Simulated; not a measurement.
**ThP (zincblende structure)**

Computed with an electronic-structure code (plane waves, PAW, 420 eV cutoff): PBEsol, scalar-relativistic, no spin polarisation, 8×8×8 k-mesh, Gaussian smearing of 0.05 eV; PAW files: the program's generated set soft_2.

```xyz
2
Lattice="0.0000 3.1871 3.1871 3.1871 0.0000 3.1871 3.1871 3.1871 0.0000" Properties=species:S:1:pos:R:3 pbc="T T T"
Th    0.0000    0.0000    0.0000
P     1.5936    1.5936    1.5936
```

This is a trial structure; measured cells of the compound in the Crystallography Open Database are in space group Fm-3m (rock salt).

The cell above was scaled in volume, its shape and atoms being fixed by the lattice's symmetry. Energies are counted from the cell above.

The cell is relaxed to zero pressure at this level.

```csv
V (Å³/atom),ΔE (meV/atom),P from the stress (GPa)
31.080,12.35,3.17
31.727,2.94,1.49
32.374,0.00,-0.03
33.022,2.94,-1.42
33.669,11.22,-2.67
```

Task: Do the energies and the pressures agree? Compare −ΔE/ΔV between neighbouring points (1 meV/Å³ = 0.1602 GPa) with the mean of their pressures.

Result: 
```csv
interval (Å³/atom),−ΔE/ΔV (GPa),mean P (GPa)
31.08 to 31.73,2.3,2.3
31.73 to 32.37,0.7,0.7
32.37 to 33.02,-0.7,-0.7
33.02 to 33.67,-2.0,-2.0
```
They differ by 0.00 GPa at most.

Task: What do the two routes give for V0, B0 and B0′?

Result: A third-order Birch–Murnaghan fit of the energies: V0 = 32.36 Å³/atom, B0 = 73 GPa, B0′ = 3.7. A polynomial of P in ln V, with B = −dP/d ln V at P = 0: V0 = 32.36 Å³/atom, B0 = 73 GPa, B0′ = 3.8.

B0·V0 = 72.7 GPa × 32.36 Å³ = 14.69 eV/atom sets the scale: near the minimum ΔE ≈ ½ B0 V0 x², with x = V/V0 − 1, and a pressure of 0.7 GPa squeezes the volume by about 1 %. At the ends of the curve: x = −4.0 % predicts 11.6 meV/atom and the run gives 12.3; x = +4.0 % predicts 11.9 meV/atom and the run gives 11.2. The lopsidedness is anharmonic: atoms resist being pushed together more than being pulled apart.

Scalar-relativistic only: spin–orbit splittings of the heavy atoms' levels are missing. The cell is a metal with an odd number of electrons, and spin polarisation wasn't tried.

Time and hardware: 5 of the runs behind this (PBEsol single point; inputs of 2 atoms) took 1.6 to 5.8 s of wall time each (median 1.7 s), on 4 threads (processor not recorded). The program was a development build.
